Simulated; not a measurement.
# PaRh$_{3}$: computed DOS

Space group Pm-3m (No. 221). a = 4.031 Å, b = 4.031 Å, c = 4.031 Å, α = 90.00°, β = 90.00°, γ = 90.00°
```
atom  site  symmetry       x       y       z
  Pa    1a      m-3m  0.0000  0.0000  0.0000
  Rh    3c    4/mm.m  0.5000  0.0000  0.5000
```

The runs use the primitive cell with vectors (4.031, 0.000, 0.000), (0.000, 4.031, 0.000), (0.000, 0.000, 4.031) Å, to which the k mesh refers.

The cell is the one relaxed in the Materials Project (mp-30825), not relaxed further here; entries there can be hypothetical.

Where the f shell is localised, expect the real compound to differ from this run without U.

Spin–orbit coupling is left out, though it moves levels of the heavy atoms by tenths of an eV or more.

These are results of an electronic-structure code, DFT, LDA, all-electron LAPW, scalar-relativistic, not measurements.

Numerical set-up: a Γ-centred 10×10×10 k mesh, Fermi–Dirac smearing of 0.08 eV, basis error target 1 meV/atom, no spin polarisation.

States per eV and cell, averaged over 0.6 eV, from -7.0 to 2.4 eV, with energies (bin centres) from the Fermi level; empty bins are left out. The partial columns, the largest 4 alone, are projections on Löwdin-orthogonalised atomic shells (those that the program's projection atoms carry: the occupied ones and, for some elements, an empty d or f shell; other empty shells have no column), summed over atoms of an element. Weights on diffuse s and p shells depend on that basis and aren't pure angular character.

```json
{"E (eV)": "-6.8", "total": "0.01", "Rh 4d": "0.00", "Pa 5f": "0.00", "Pa 6d": "0.00", "Rh 5s": "0.00"}
{"E (eV)": "-6.2", "total": "0.14", "Rh 4d": "0.01", "Pa 5f": "0.00", "Pa 6d": "0.00", "Rh 5s": "0.08"}
{"E (eV)": "-5.6", "total": "0.55", "Rh 4d": "0.19", "Pa 5f": "0.00", "Pa 6d": "0.09", "Rh 5s": "0.16"}
{"E (eV)": "-5.0", "total": "2.91", "Rh 4d": "1.62", "Pa 5f": "0.04", "Pa 6d": "0.63", "Rh 5s": "0.41"}
{"E (eV)": "-4.4", "total": "7.63", "Rh 4d": "5.30", "Pa 5f": "0.18", "Pa 6d": "1.22", "Rh 5s": "0.59"}
{"E (eV)": "-3.8", "total": "6.70", "Rh 4d": "5.25", "Pa 5f": "0.29", "Pa 6d": "0.61", "Rh 5s": "0.21"}
{"E (eV)": "-3.2", "total": "5.00", "Rh 4d": "4.00", "Pa 5f": "0.21", "Pa 6d": "0.51", "Rh 5s": "0.14"}
{"E (eV)": "-2.6", "total": "4.79", "Rh 4d": "3.96", "Pa 5f": "0.19", "Pa 6d": "0.39", "Rh 5s": "0.14"}
{"E (eV)": "-2.0", "total": "12.23", "Rh 4d": "10.04", "Pa 5f": "0.90", "Pa 6d": "0.77", "Rh 5s": "0.25"}
{"E (eV)": "-1.4", "total": "6.61", "Rh 4d": "5.16", "Pa 5f": "0.55", "Pa 6d": "0.37", "Rh 5s": "0.30"}
{"E (eV)": "-0.8", "total": "4.18", "Rh 4d": "3.09", "Pa 5f": "0.32", "Pa 6d": "0.36", "Rh 5s": "0.16"}
{"E (eV)": "-0.2", "total": "3.28", "Rh 4d": "2.29", "Pa 5f": "0.29", "Pa 6d": "0.34", "Rh 5s": "0.12"}
{"E (eV)": "0.4", "total": "2.33", "Rh 4d": "1.68", "Pa 5f": "0.34", "Pa 6d": "0.14", "Rh 5s": "0.06"}
{"E (eV)": "1.0", "total": "1.20", "Rh 4d": "0.09", "Pa 5f": "1.01", "Pa 6d": "0.05", "Rh 5s": "0.01"}
{"E (eV)": "1.6", "total": "18.26", "Rh 4d": "2.13", "Pa 5f": "15.49", "Pa 6d": "0.39", "Rh 5s": "0.11"}
{"E (eV)": "2.2", "total": "3.78", "Rh 4d": "0.61", "Pa 5f": "2.61", "Pa 6d": "0.32", "Rh 5s": "0.10"}
```

Q: Which of the resolved shells contributes most within 0.3 eV of the Fermi level?

A: Rh 4d, with 76 % of all states there; Pa 6d follows with 8 %.

Q: Where is the centre of the filled Rh 4d states between -14 eV and the top of the filled states?

A: -2.59 eV from the Fermi level.

A run of the calculation behind this (4 atoms in its input) needed 1.8 min (wall time) on one thread (processor not recorded). The program was a development build.
